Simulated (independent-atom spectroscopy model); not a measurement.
Simulated ion backscattering from a thin film (Rutherford cross sections with L'Ecuyer screening, mean atomic weights, no energy loss or resonances); ideal resolution, and atoms about as light as the ion give no peak. Conditions: 2 MeV ⁴He ions, scattering angle 165°.

Problem. Every element of the compound shows at least one peak. Which elements are present, and in what ratio?

| energy (keV) | relative intensity |
| --- | --- |
| 150 | 0.53 |
| 732 | 17.5 |
| 1529 | 100.0 |
| 1561 | 43.0 |

In this model the signal per atom, relative to the largest, is 0.00493 for the peak at 150, 0.0679 for the peak at 732, 0.931 for the peak at 1529, 1.00 for the peak at 1561.

Solution. Li₅Cu₂Ni₅O₁₂. Assignments: 150 Li, 732 O, 1529 Ni, 1561 Cu. Intensity over signal per atom gives Li 0.53/0.00493 ≈ 110, O 17.5/0.0679 ≈ 260, Ni 100.0/0.931 ≈ 110, Cu 43.0/1.00 ≈ 43, in the ratio 5 : 12 : 5 : 2.
